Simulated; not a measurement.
AlNi, in the lowest of the structures calculated here: Pm-3m (No. 221), cP2, CsCl type; a = b = c = 2.863 Å, α = β = γ = 90.00°; Al 1b (0.500, 0.500, 0.500); Ni 1a (0.000, 0.000, 0.000). The numbers are results of r2SCAN (plane waves to 500 eV, PAW, scalar-relativistic), not measurements. Element references, the lowest calculated here: Ni (Fm-3m, ferromagnetic), Al (Fm-3m).

Total energies (eV/atom, σ → 0; comparable only within this code, potentials and settings):

| phase | E (eV/atom) |
|---|---|
| AlNi (Pm-3m) | -3193.529 |
| Ni (Fm-3m) | -5845.292 |
| Al (Fm-3m) | -540.413 |

Problem. What is the formation energy of this Pm-3m form of AlNi from the elements?

Solution. E_f = -3193.529 − [1 × (-540.413) + 1 × (-5845.292)] / 2 = -0.68 eV/atom (-1.4 eV per formula unit).

Static energies, no anion corrections, no zero-point energy. Values are rounded to 0.01 eV/atom. AlNi is non-magnetic here: a spin-polarised relaxation started from antiparallel Ni moments lost them, and the final energy is from a run without spin polarisation.
